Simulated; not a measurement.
ZrSe2:
```
ZrSe2
1.0
    3.81031     0.00000     0.00000
   -1.90515     3.29983     0.00000
    0.00000     0.00000     6.41407
Zr Se
1 2
Cartesian
  0.00000   0.00000   0.00000
  1.90515   1.09994   4.85292
  0.00000   2.19988   1.56114
```

Relaxed with r²SCAN. Special points in fractions of this cell's reciprocal vectors: Γ (0.000, 0.000, 0.000); M (0.500, 0.000, 0.000); K (0.333, 0.333, 0.000); A (0.000, 0.000, 0.500); L (0.500, 0.000, 0.500); H (0.333, 0.333, 0.500).

Q: List the band energies nearest the valence-band maximum at these points for DFT-r²SCAN with PAW potentials.

A: In eV from the valence-band maximum; about four levels below and three above (degenerate sets whole), none deeper than 8.9 eV; points with the same levels are listed once.

```json
[
 {"k": "Γ", "below": "-2.68 -2.68 -0.12 0.00 0.00", "above": "1.43 1.43 1.98"},
 {"k": "M", "below": "-2.57 -2.50 -1.96 -1.26", "above": "0.94 2.91 3.29"},
 {"k": "K", "below": "-3.47 -3.47 -2.23 -2.23 -1.76", "above": "2.13 2.95 2.95"},
 {"k": "A", "below": "-2.65 -2.65 -1.85 -0.11 -0.11", "above": "1.41 1.41 2.38"},
 {"k": "L", "below": "-2.62 -2.49 -1.04 -1.04", "above": "0.76 2.91 3.27"},
 {"k": "H", "below": "-3.32 -2.21 -2.01 -2.01", "above": "2.18 2.64 2.64"}
]
```

Space group P-3m1 (CdI2 type). Symmetry was held in the r²SCAN relaxation. The run is not spin-polarised. A crystal of weakly bound layers computed without a dispersion correction: the cell and the soft elastic constants depend strongly on that. Scalar-relativistic: spin–orbit coupling is off unless named, which matters more the heavier the elements.

Potentials: the earlier of the program's two PAW sets.
